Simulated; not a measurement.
Input file for the program:

Input:
```yaml
crystal:
  lattice:
    - [3.1938767843, 0.0, 0.0]
    - [-1.5969383922, 2.7659784318, 0.0]
    - [0.0, 0.0, 5.1051400744]
  atoms:
    - { symbol: Mg, position: [0.3333333333, 0.6666666667, 0.25] }
    - { symbol: Mg, position: [0.6666666667, 0.3333333333, 0.75] }
kpoints:
  mp_grid: { grid: [15, 15, 8] }
  band_path:
    path:
      - [[0.0, 0.0, 0.0], [0.5, 0.0, 0.0], [0.3333333333, 0.3333333333, 0.0], [0.0, 0.0, 0.0], [0.0, 0.0, 0.5], [0.5, 0.0, 0.5], [0.3333333333, 0.3333333333, 0.5], [0.0, 0.0, 0.5]]  # Γ-M-K-Γ-A-L-H-A
      - [[0.5, 0.0, 0.5], [0.5, 0.0, 0.0]]  # L-M
      - [[0.3333333333, 0.3333333333, 0.5], [0.3333333333, 0.3333333333, 0.0]]  # H-K
    npoints: 12
hamiltonian:
  xc: r2scan
  pseudopotentials: { kind: paw }
scf:
  n_extra_bands: 8
  convergence: { dr2_threshold: 0.0000000001 }
  occupations: { method: gaussian, width: 0.1 }
checkpoint: { write: metal.run }
output:
  forces: true
  stress: true
  eigenvalues: true
  cutoff_correction: 700 eV
  dos:
    e_range: [-15.0, 12.0]
    de: 0.05
    nscf_kmesh: { grid: [22, 22, 12] }
    projected: { site_lists: { cell: [Mg] } }
```

Output (shortened):

```
Pseudopotential: Mg, paw, valence charge 10
Functional definition: r2SCAN
Crystal: 2 atoms, lattice volume = 45.100 Å³
Basis set: ecut = 500 eV, 1117 PW (Γ), exchange–correlation on 96×96×160 points (64 copies of the dense FFT grid, shifted against one another)
Bands: 18, of which v1, the nominal top of the filled ones, is band 10 counted from 1 (9 counted from 0)
Symmetry: 24 space group operations
Space group: P63/mmc (ITA 194), of the structure as read, at distance tolerance 3.6e-5 Å
k-points: 135 of 1800
SCF iter   1: F=—  HF=-3852.807531 eV  |F-HF|=—  |Δ(HF+E_count)|=         —  Δρ=7.54e-3  dr2=8.31e-3  dr2_τ=6.51e-4  ethr=1.77e-3  ⟨swp⟩=5.1  Hψ=12327  notcnv=0  defer=112
preconditioner: auto → none
SCF iter   2: F=—  HF=-3852.815528 eV  |F-HF|=—  |Δ(HF+E_count)|=   8.00e-3  Δρ=3.13e-3  dr2=2.04e-3  dr2_τ=6.13e-5  ethr=4.15e-5  ⟨swp⟩=2.0  Hψ=5609  notcnv=0  defer=331
SCF iter   3: F=—  HF=-3852.816189 eV  |F-HF|=—  |Δ(HF+E_count)|=   6.61e-4  Δρ=6.85e-4  dr2=1.38e-4  dr2_τ=4.20e-6  ethr=1.02e-5  ⟨swp⟩=3.0  Hψ=3456  notcnv=0  defer=331
SCF iter   4: F=—  HF=-3852.816267 eV  |F-HF|=—  |Δ(HF+E_count)|=   7.79e-5  Δρ=4.20e-5  dr2=6.85e-7  dr2_τ=3.19e-8  ethr=6.92e-7  ⟨swp⟩=1.7  Hψ=2238  notcnv=0  defer=331
SCF iter   5: F=—  HF=-3852.816267 eV  |F-HF|=—  |Δ(HF+E_count)|=   1.15e-7  Δρ=5.89e-6  dr2=1.12e-8  dr2_τ=7.37e-10  ethr=3.42e-9  ⟨swp⟩=2.9  Hψ=3420  notcnv=0  defer=331
SCF iter   6: F=-3852.816267 eV  HF=-3852.816267 eV  |F-HF|=1.50e-11  |Δ(HF+E_count)|=   1.18e-8  Δρ=3.98e-7  dr2=9.06e-11  dr2_τ=4.79e-12  ethr=1.00e-12  ⟨swp⟩=7.8  Hψ=11709  notcnv=0
SCF 1 converged in 6 iterations: F = -3852.816267 eV  dr2 = 9.06e-11
NSCF: frozen V_eff on 111 k-points
NSCF: frozen V_eff on 364 k-points
SCF converged after 6 iterations
Free energy (F): -3852.816267 eV
Harris-Foulkes:  -3852.816267 eV  (|F-HF|=1.50e-11)
Internal energy: -3852.812490 eV  (E = F + TS)
E sigma→0 (E₀):  -3852.814378 eV
Entropy (-TS):   -0.003778 eV (-1.889 meV/atom)
Estimated correction to a cutoff of 700 eV: -0.002747 eV
Fermi energy:    5.816258 eV
--- Per-component energies (eV) ---
  E_band       = -740.261980
  E_kinetic    = 148.791690
  E_local      = -3229.512250  (includes V_loc(G=0)·N_el)
  E_nonlocal   = 191.720600
  E_hartree    = 1153.536026
  E_xc         = -52.867286
  E_vxc        = -76.739281  (∫ρ·V_xc dr)
  E_paw        = -592.473738  (= ΣΔE_a)
  E_vpaw       = -86.592513  (= ΣTr[D̂ρ^β])
  E_aug_tail   = -0.000003  (compensation charges beyond the density's cutoff)
  E_vtau       = 4.997609  (kinetic-family band-sum trace: ∫τ·v_τ [+ j·A + Jᵃ·Aᵃ] dr)
  E_ewald      = -1471.955111
  E_core_change = -0.052416  (= ΣΔE_core)
  E_smearing   = -0.003778  (= −TS)
  E_closure    =  0.000000  (closes the sum)
  Σ components = -3852.816267   (vs F -3852.816267, Δ=0.00e0)
  [band-id]    e_kinetic+e_local+e_nonlocal+2·e_hartree+e_vxc+e_vpaw+e_augmentation_tail+e_vtau = -740.262096   (vs E_band -740.261980, Δ=-1.16e-4)
--- Forces (eV/Å), atoms counted from 1 ---
  atom   1  Mg     0.00000000     0.00000000     0.00000000
  atom   2  Mg     0.00000000     0.00000000     0.00000000
  max |Σ_I F_I| component: 1.39e-17 eV/Å
--- Stress (GPa, compression-positive) ---
        0.002745       0.000000       0.000000
        0.000000       0.002745       0.000000
        0.000000       0.000000       0.006498
  P = ⅓ Tr σ = 0.0040 GPa (0.040 kbar)
--- Band table (eV; the first three rows and the last of 135) ---
  k-point 0: bands = ["-73.1590", "-73.1554", "-38.2760", "-38.2439", "-38.2439", "-38.2379", "-38.2379", "-38.2372", "-1.6550", "3.9744", "4.7762", "17.4186", "17.4186", "17.5997", "17.5997", "18.5470", "20.2521", "21.5683"]
  k-point 1: bands = ["-73.1588", "-73.1555", "-38.2745", "-38.2437", "-38.2437", "-38.2387", "-38.2382", "-38.2382", "-1.5583", "2.9401", "5.9760", "17.4916", "17.4916", "17.6595", "17.6595", "17.7942", "20.3100", "20.3971"]
  k-point 2: bands = ["-73.1585", "-73.1559", "-38.2704", "-38.2431", "-38.2431", "-38.2429", "-38.2388", "-38.2388", "-1.2688", "1.7560", "7.6566", "15.8343", "17.7003", "17.7003", "17.8294", "17.8294", "20.1991", "20.4605"]
  k-point 134: bands = ["-73.1550", "-73.1550", "-38.2676", "-38.2676", "-38.2589", "-38.2589", "-38.2443", "-38.2443", "5.9377", "5.9377", "6.3917", "6.3917", "7.6777", "7.6777", "17.9517", "17.9517", "17.9626", "17.9626"]
```

Cost: roughly 23 core-seconds on shared cores.

Space group P6_3/mmc (hcp (Mg type)). The r²SCAN relaxation kept the symmetry of its start.

Potentials: the later of the program's two PAW sets.

The program is a plane-wave DFT code.
